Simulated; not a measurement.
With DFT-PBEsol with PAW potentials, SiO2 in the monoclinic phase (C2/c; Si on 8f, O on 8f, O on 4e, O on 4d) relaxes to a = 8.902 Å, b = 4.944 Å, c = 8.855 Å, β = 112.2°. Si has 4 nearest neighbours from 1.61 Å (tetrahedral); O on 8f has 2 nearest neighbours from 1.62 Å (bent); O on 4e has 2 nearest neighbours from 1.62 Å (bent); O on 4d has 2 nearest neighbours from 1.61 Å (linear). Its formation energy from the elements is -2.81 eV/atom, with no fitted shifts.

The Kohn–Sham gap is 5.68 eV (direct). The valence maximum lies at Γ and the conduction minimum at Γ. HSE06 on the same cell gives 7.49 eV. Electrons at the band edge weigh 0.55 mₑ (isotropic).

An equation-of-state fit gives a bulk modulus of 120 kbar. The elastic constants imply a Debye temperature near 438 K. Born charges are Si +3.36, O -1.72 to -1.66 e. Without the LO–TO term the highest mode at Γ lies at 1231 cm^-1.

The workflow started from a Materials Project entry (that database holds measured and hypothetical structures alike); the Crystallography Open Database files this formula in space group No. 15, but the cells were not matched. It is not the phase usual at ambient conditions (space group No. 92, 152, 154). The PBEsol relaxation kept the symmetry of its start; of distortions, only those at the zone centre were tested. The references are the lowest solids computed at this level, not always the standard phases (solids in place of the gases).

Potentials: the later of the program's two PAW sets.
